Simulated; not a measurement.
NbAl3 in space group I4/mmm (No. 139; Al on 2b, Al on 4d, Nb on 2a) at seven volumes, plane-wave PAW LDA, shape and atoms relaxed at each. One row is withheld.

| V (Å³/atom) | P (GPa) |
|---|---|
| 13.925 | 15.82 |
| 14.384 | 9.72 |
| 14.843 | 4.49 |
| 15.302 | 0.00 |
| 15.761 | -3.86 |
| 16.221 | -7.17 |
| 16.680 | ? |

Problem. Fit the shown pressures and predict the withheld one.

Solution. P = (3/2)B₀(x^(7/2) − x^(5/2))[1 + (3/4)(B′ − 4)(x − 1)] with x = (V₀/V)^(2/3). Least squares on the six rows gives V₀ = 15.302 Å³/atom, B₀ = 138 GPa, B′ = 4.06. At V = 16.680, x = 0.9441 and P = -9.99 GPa. The run itself gave -10.01 GPa.

The first step of the workflow began from a Materials Project structure. It is the ordered D0₂₂ (TiAl3-type) structure, the known form of NbAl3. Symmetry was held in the LDA relaxation; of distortions, only those at the zone centre were tested. No spin polarisation was allowed.

Potentials: the later of the program's two PAW sets.
